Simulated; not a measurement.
GeSe:
```xyz
2
Lattice="0.0000 3.1591 3.1591 3.1591 0.0000 3.1591 3.1591 3.1591 0.0000" Properties=species:S:1:pos:R:3 pbc="T T T"
Se     4.7387     4.7387     4.7387
Ge     0.0000     0.0000     0.0000
```

Relaxed with HSE06. Special points in fractions of this cell's reciprocal vectors: Γ (0.000, 0.000, 0.000); X (0.500, 0.000, 0.500); U (0.625, 0.250, 0.625); K (0.375, 0.375, 0.750); L (0.500, 0.500, 0.500); W (0.500, 0.250, 0.750).

Task: List the band energies nearest the Fermi level at these points for plane-wave PAW HSE06.

Result: In eV from the Fermi level; about four levels below and three above (degenerate sets whole), none deeper than 8.9 eV; points with the same levels are listed once.

| k | below | above |
|---|---|---|
| Γ | -6.45 -2.84 -2.84 -2.84 | 1.58 1.58 1.58 |
| X | -4.43 -4.43 -1.05 | 0.22 5.34 5.34 |
| U | -5.03 -4.17 -0.72 | 1.66 4.20 4.43 |
| L | -3.53 -3.53 -2.79 | 2.57 2.57 4.58 |
| W | -4.86 -4.69 | 0.02 2.06 2.93 |

Space group F-43m (zinc blende). A made-up cell: these elements were put on the sites of a structure type; neither database checked (COD, Materials Project) lists it. It is not the phase usual at ambient conditions (space group No. 62). The HSE06 relaxation kept the symmetry of its start; whether a distortion lowers the energy is not shown. The Fermi level was set on a 7×7×7 k-mesh, which shows a gap of 0.53 eV but misses W. The level at 0.02 eV there is the top of the valence band, not a conduction level; it stays below the lowest conduction level listed (0.22 eV at X), so these levels show a small indirect gap, not a metal. Spin–orbit coupling is left out wherever it is not named.

Potentials: the later of the program's two PAW sets.
